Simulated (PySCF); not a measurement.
A molecule has these computed properties:

orbital gap (B3LYP/def2-TZVP, PySCF; gas phase, geometry PBE0-D3(BJ)/def2-SVP): 7.12 eV
mean static polarisability (PBE/def2-TZVP, PySCF; gas phase, geometry PBE0-D3(BJ)/def2-SVP): 63.4 bohr³
dipole moment (B3LYP/def2-TZVP, PySCF; gas phase, geometry PBE0-D3(BJ)/def2-SVP): 5.07 D
orbital gap (PBE/def2-TZVP, PySCF; gas phase, geometry PBE0-D3(BJ)/def2-SVP): 5.42 eV
highest occupied level (PBE/def2-TZVP, PySCF; gas phase, geometry PBE0-D3(BJ)/def2-SVP): -6.12 eV
dipole moment (PBE/def2-TZVP, PySCF; gas phase, geometry PBE0-D3(BJ)/def2-SVP): 4.95 D
highest occupied level (B3LYP/def2-TZVP, PySCF; gas phase, geometry PBE0-D3(BJ)/def2-SVP): -7.19 eV
mean static polarisability (B3LYP/def2-TZVP, PySCF; gas phase, geometry PBE0-D3(BJ)/def2-SVP): 60.9 bohr³

**Question.** Which substance is it?
A) C3H6BNO2 (SMILES OB1CN=COC1)
B) C2H7FGe (SMILES C[CH2][GeH2][F])
C) C2H9AlO (SMILES COC.[AlH3])
D) C5H4BF (SMILES C#C[C@@H]1C=CB1F)

**Answer.** C, C2H9AlO (SMILES COC.[AlH3]). The others differ: C2H7FGe (SMILES C[CH2][GeH2][F]) has orbital gap 6.60 eV (PBE/def2-TZVP, PySCF; gas phase, geometry B3LYP-D3(BJ)/def2-SVP) and highest occupied level -7.18 eV (PBE/def2-TZVP, PySCF; gas phase, geometry B3LYP-D3(BJ)/def2-SVP); C3H6BNO2 (SMILES OB1CN=COC1) has orbital gap 4.29 eV (PBE/def2-TZVP, PySCF; gas phase, geometry ωB97X-D3(BJ)/def2-SVP) and highest occupied level -5.38 eV (PBE/def2-TZVP, PySCF; gas phase, geometry ωB97X-D3(BJ)/def2-SVP); C5H4BF (SMILES C#C[C@@H]1C=CB1F) has orbital gap 3.70 eV (PBE/def2-TZVP, PySCF; gas phase, geometry B3LYP-D3(BJ)/def2-SVP) and orbital gap 5.49 eV (B3LYP/def2-TZVP, PySCF; gas phase, geometry B3LYP-D3(BJ)/def2-SVP).
